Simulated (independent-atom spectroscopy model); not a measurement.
Calculated thin-foil intensities (RBEB ionisation, xraylib yields and rates) for an ideal detector. Only a fixed set of main lines is modelled (Kα, Kβ; from Sc Lℓ, Lη, Lα, Lβ1-4,6,15, Lγ1-3; from Gd Mα and Mβ, which are rough), and Siegbahn partners within 80 eV are merged at their weighted mean. Lines under 0.5 % are left out. Conditions: 100 keV beam, spectrum up to 20 keV.

Problem. Every element of the compound shows at least one peak. Which elements are present, and in what ratio?

| energy (keV) | relative intensity |
| --- | --- |
| 0.678 | 7.0 |
| 0.693 | 1.9 |
| 0.776 | 79.4 |
| 0.791 | 22.7 |
| 0.866 | 4.4 |
| 1.902 | 3.8 |
| 1.996 | 1.1 |
| 2.010 | 83.2 |
| 2.136 | 3.7 |
| 2.166 | 100.0 |
| 2.257 | 35.8 |
| 2.312 | 0.64 |
| 2.329 | 8.1 |
| 2.367 | 2.4 |
| 2.462 | 0.89 |
| 2.664 | 1.2 |
| 6.925 | 84.1 |
| 7.649 | 11.4 |
| 16.521 | 12.7 |
| 16.615 | 24.2 |
| 18.617 | 6.1 |
| 18.952 | 0.90 |

In this model the signal per atom, relative to the largest, is 0.841 for the peak at 6.925, 1.00 for the peak at 2.166, 0.832 for the peak at 2.010.

Solution. NbCoP. Assignments: 0.678 Co Lℓ, 0.693 Co Lη, 0.776 Co Lα1,2, 0.791 Co Lβ1, 0.866 Co Lβ3,4, 1.902 Nb Lℓ, 1.996 Nb Lη, 2.010 P Kα1,2, 2.136 P Kβ1,3, 2.166 Nb Lα1,2, 2.257 Nb Lβ1, 2.312 Nb Lβ6, 2.329 Nb Lβ3,4, 2.367 Nb Lβ2,15, 2.462 Nb Lγ1, 2.664 Nb Lγ2,3, 6.925 Co Kα1,2, 7.649 Co Kβ1,3, 16.521 Nb Kα2, 16.615 Nb Kα1, 18.617 Nb Kβ1,3, 18.952 Nb Kβ2. Intensity over signal per atom gives Co 84.1/0.841 ≈ 100, Nb 100.0/1.00 ≈ 100, P 83.2/0.832 ≈ 100, in the ratio 1 : 1 : 1.
